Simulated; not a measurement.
**PBrNF: the gap from level to level**

A database entry relaxed whole under r2SCAN at zero pressure (Cmc2_1, No. 36):

```
CELL_PARAMETERS angstrom
6.24167 -5.16317 0.00000
6.24167 5.16317 0.00000
0.00000 0.00000 8.09563
ATOMIC_POSITIONS crystal
P 0.90082 0.31971 0.49274
P 0.09918 0.68029 0.99274
P 0.68029 0.09918 0.49274
P 0.31971 0.90082 0.99274
P 0.65868 0.34132 0.25265
P 0.34132 0.65868 0.75265
Br 0.16366 0.24424 0.42886
Br 0.83634 0.75576 0.92886
Br 0.75576 0.83634 0.42886
Br 0.24424 0.16366 0.92886
Br 0.73886 0.26114 0.00494
Br 0.26114 0.73886 0.50494
N 0.83049 0.16951 0.57429
N 0.16951 0.83049 0.07429
N 0.79848 0.41842 0.34510
N 0.20152 0.58158 0.84510
N 0.58158 0.20152 0.34510
N 0.41842 0.79848 0.84510
F 0.51230 0.48770 0.21208
F 0.48770 0.51230 0.71208
F 0.91332 0.44930 0.63001
F 0.08668 0.55070 0.13001
F 0.55070 0.08668 0.63001
F 0.44930 0.91332 0.13001
```

Its volume is 21.74 Å³ an atom, +2.9 % against the entry's 21.12, a cell as deposited in COD (1974).

Single points on this cell with plane-wave PAW DFT (r2SCAN 500 eV, hybrids 420 eV; fermi-dirac occupations of width 0.020 eV; no moments): r2SCAN on a 4×4×4 Γ-centred mesh; HSE06 on a 2×2×2 Γ-centred mesh; PBE0 on a 2×2×2 Γ-centred mesh.

Task: How do gap, pressure and charges move from level to level?

Result: The runs give:

```tsv
level	gap (eV), or kind	pressure (GPa)	Bader charge of P (e)	Bader charge of Br (e)	Bader charge of N (e)	Bader charge of F (e)
r2SCAN	5.02	0.0	+3.28	-0.32	-2.13	-0.83
HSE06	5.93	-0.3	+3.29	-0.32	-2.13	-0.83
PBE0	6.69	-0.3	+3.29	-0.32	-2.13	-0.83
```

Under r2SCAN the gap is 5.02 eV, over mesh and band path. HSE06 moves it by +0.91 eV and PBE0 by +1.67 eV; PBE0 keeps its exact exchange at long range, which widens the gap over HSE06's by 0.76 eV on their common mesh.

Caveats: the relaxation kept the start's symmetry; HSE06 is read on its mesh and at the zone's corners, PBE0 on its mesh alone; hybrid pressures are good to a few tenths of a GPa; no spin-orbit coupling, which narrows gaps of heavier elements; no dispersion correction, so weakly bound layers or chains stand too far apart and gaps read wide; pressure is positive in compression.

Run times: 4 timed runs behind this (inputs of 24 atoms) took 85 s to 3.3 min of wall time each, on 6 threads of AMD EPYC 9R45 (Zen 5). Launch command: `dft run input.yaml --threads 6 --pin off --max-ram 14336MiB --backend cpu --events-out ev --progress --plain --runs-dir out`. The hosts were shared, so the times are rough. The program was a development build.
